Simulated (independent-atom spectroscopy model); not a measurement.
# X-ray reflectivity of Hf / NbN / CaF₂ / BN / SrTiO₃

Simulated: specular X-ray reflectivity by Parratt recursion with Névot-Croce roughness and Henke factors; no beam divergence or background; θ is the grazing angle of incidence, not 2θ. Photon energy 17479.3 eV; layers from the top.

```tsv
layer	density (g/cm³)	thickness (nm)	roughness of its top (nm)
Hf	11.46	3.83	0.84
NbN	7.4	4.3	0.64
CaF₂	3.12	21.7	0.57
BN	2.03	5	0.45
SrTiO₃	5.12	substrate	0.9
```

```
θ (°)  log₁₀ R
 0.06    -0.03
 0.07    -0.03
 0.08    -0.04
 0.09    -0.04
  0.1    -0.05
 0.11    -0.06
 0.12    -0.08
 0.13    -0.08
 0.14    -0.12
 0.15    -0.32
 0.16    -0.19
 0.17    -0.23
 0.18    -0.37
 0.19    -0.59
  0.2    -0.60
 0.21    -0.56
 0.22    -0.64
 0.23    -0.86
 0.24    -1.20
 0.25    -1.33
 0.26    -1.24
 0.27    -1.29
 0.28    -1.51
 0.29    -1.92
  0.3    -2.09
 0.31    -1.88
 0.32    -1.79
 0.33    -1.88
 0.34    -2.07
 0.35    -2.17
 0.36    -2.10
 0.37    -2.02
 0.38    -2.04
 0.39    -2.13
  0.4    -2.25
 0.41    -2.32
 0.42    -2.34
 0.43    -2.39
 0.44    -2.52
 0.45    -2.69
 0.46    -2.85
 0.47    -2.92
 0.48    -2.97
 0.49    -3.11
  0.5    -3.41
 0.51    -3.98
 0.52    -4.87
 0.53    -4.48
 0.54    -4.36
 0.55    -4.79
```

The reflectivity stays below one half from 0.18° on. Away from its ends the grid shows 6 minima deeper than 0.02 in log₁₀ R, and log₁₀ R is -4.8 at 0.55°.
